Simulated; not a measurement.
**Energy ranking of Sc2Si structures**

Theory: DFT PBE, scalar-relativistic, plane waves, PAW. All cells share a 420 eV cutoff and Γ-centred k meshes spaced at most about 0.3 Å⁻¹ (about 0.25 or finer for metals, 2π included). No spin polarisation.

Energies over the elements count from the elements' standard structures at the same level, with no fitted energy shifts.

Temperature and zero-point effects are left out. Larger cells and other orderings weren't all tried, so the list isn't exhaustive.

Invented guesses were relaxed alike, and ends that match in structure were merged. ΔE counts from the first row. Coordination counts Si atoms around Sc (those within 1.25 times the shortest such distance or 1.15 times the sum of covalent radii). The ends were matched against large subsets of the Crystallography Open Database and the Materials Project, so a missing match doesn't prove that a structure is unreported.

```tsv
#	reached from	type and space group	atoms	Å³/atom	coordination	ΔE (meV/atom)	gap on mesh (eV)	in databases
1	ThSi2 type (I4_1/amd)	I4_1/amd (No. 141)	6	20.4	Sc 4	0	0.00	no match
2	Hg2Rh type (P4/mmm)	P4/mmm (No. 123)	3	22.2	Sc 4	15	0.00	no match
3	cubic Laves (C15) type (Fd-3m)	cubic Laves (C15), Fd-3m (No. 227)	6	20.7	Sc 6	627	0.00	no match
```

The lowest: Space group I4_1/amd (No. 141), tetragonal, a = 3.064 Å, c = 26.091 Å. Around Sc lie 4 Si at 2.80 Å, 4 Sc at 3.06 Å, 2 Sc at 3.33 Å and 1 Sc at 3.56 Å; Si has 8 Sc at 2.80 Å and 4 Si at 3.06 Å. Its energy over the elements is −0.34 eV/atom. It lies below the elements, which doesn't yet make it stable against other compounds or structures. An observed structure of this formula, if there is one, may be missing.

```cif
data_structure
_symmetry_space_group_name_H-M 'I4_1/amd:1'
_symmetry_Int_Tables_number 141
_cell_length_a 3.0644
_cell_length_b 3.0644
_cell_length_c 26.0911
_cell_angle_alpha 90.000
_cell_angle_beta 90.000
_cell_angle_gamma 90.000
_cell_volume 245.01
loop_
_atom_site_label
_atom_site_type_symbol
_atom_site_symmetry_multiplicity
_atom_site_Wyckoff_symbol
_atom_site_fract_x
_atom_site_fract_y
_atom_site_fract_z
_atom_site_occupancy
Sc1 Sc 8 e 0.00000 0.00000 0.43173 1
Si1 Si 4 a 0.00000 0.00000 0.00000 1
```

The second: Space group P4/mmm (No. 123), tetragonal, a = 4.529 Å, c = 3.242 Å. Sc is surrounded by 4 Si at 2.78 Å and 6 Sc at 3.20–3.24 Å; around Si lie 8 Sc at 2.78 Å and 2 Si at 3.24 Å. Counting Si atoms around Sc, the first and the second both have Sc 4. Shaken at random and relaxed again, row 2 came back. Cells without such a test can be saddle points. Some structure types and database cells were kept out of the candidates from the start, so a known form may be missing.
